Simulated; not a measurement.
SiMo$_{3}$:
```cif
data_Mo6Si2
_chemical_formula_sum 'Mo6 Si2'
_space_group_name_H-M_alt 'Pm-3n'
_space_group_IT_number 223
_space_group_name_Hall '-P 4n 2 3'
_cell_length_a 4.83265
_cell_length_b 4.83265
_cell_length_c 4.83265
_cell_angle_alpha 90.000
_cell_angle_beta 90.000
_cell_angle_gamma 90.000
loop_
_atom_site_label
_atom_site_type_symbol
_atom_site_symmetry_multiplicity
_atom_site_Wyckoff_symbol
_atom_site_fract_x
_atom_site_fract_y
_atom_site_fract_z
_atom_site_occupancy
Mo1 Mo 6 c 0.00000 0.50000 0.25000 1
Si1 Si 2 a 0.00000 0.00000 0.00000 1
```

Relaxed with LDA.

Problem. Decompose the optical modes at the zone centre into irreducible representations, and say which are infrared and Raman allowed.

Solution. Point group m-3m: Γ_opt = A2g + Eg + T1g + 2T1u + T2g + 2T2u. Infrared: T1u. Raman: Eg, T2g.

Problem. Assign frequencies (DFPT, LDA in a plane-wave PAW code).

Solution. T1u 146, T2u 195, T1g 205, T2g 220, A2g 295, Eg 309, T1u 319, T2u 343 cm⁻¹.

The cell was relaxed with LDA under the symmetry of its start. The run is not spin-polarised. As this level gives no gap, phonon frequencies hold no LO–TO term and depend on the k-mesh and smearing (Fermi–Dirac, 0.1 eV here).

Potentials: the later of the program's two PAW sets.
